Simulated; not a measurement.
# ThIn (NaTl-type structure)

Method: PBEsol, scalar-relativistic; no spin polarisation; PAW, 420 eV, Γ-centred 8×8×8 mesh, 0.05 eV Gaussian smearing. The datasets are the program's generated set soft_2.

```
CELL_PARAMETERS angstrom
0.00000 3.80668 3.80668
3.80668 0.00000 3.80668
3.80668 3.80668 0.00000
ATOMIC_POSITIONS crystal
Th 0.75000 0.75000 0.75000
Th 0.50000 0.50000 0.50000
In 0.00000 0.00000 0.00000
In 0.25000 0.25000 0.25000
```

The start was a prototype's sites filled with these elements. The Crystallography Open Database lists the compound in space group Pbcm, so this is a trial structure.

The cell above was scaled in volume, its shape and atoms being fixed by the lattice's symmetry. Energies are counted from the cell above.

The cell is relaxed to zero pressure at this level.

| V (Å³/atom) | ΔE (meV/atom) | P (GPa) |
| --- | --- | --- |
| 26.48 | 9.6 | 2.9 |
| 27.03 | 2.2 | 1.4 |
| 27.58 | 0.0 | 0.0 |
| 28.13 | 2.3 | -1.2 |
| 28.68 | 8.4 | -2.3 |

Q: What do the points give for the equilibrium volume, the bulk modulus and its pressure derivative (third-order Birch–Murnaghan)?

A: V0 = 27.56 Å³/atom, B0 = 65 GPa, B0′ isn't fixed: the energies give 6.5, and a fit of the pressures differs by over 0.35.

B0·V0 = 65.2 GPa × 27.56 Å³ = 11.22 eV/atom sets the scale: near the minimum ΔE ≈ ½ B0 V0 x², with x = V/V0 − 1, and a pressure of 0.7 GPa squeezes the volume by about 1 %. At the ends of the curve: x = −3.9 % predicts 8.7 meV/atom and the run gives 9.6; x = +4.1 % predicts 9.3 meV/atom and the run gives 8.4. The lopsidedness is anharmonic: atoms resist being pushed together more than being pulled apart.

Spin–orbit coupling, which matters for such heavy elements, is left out. The run is a metal.

Timing: 5 of the runs behind this (PBEsol single point; inputs of 4 atoms) took 2.2 to 7.3 s of wall time each (median 2.3 s), on 4 threads (processor not recorded). The program was a development build.
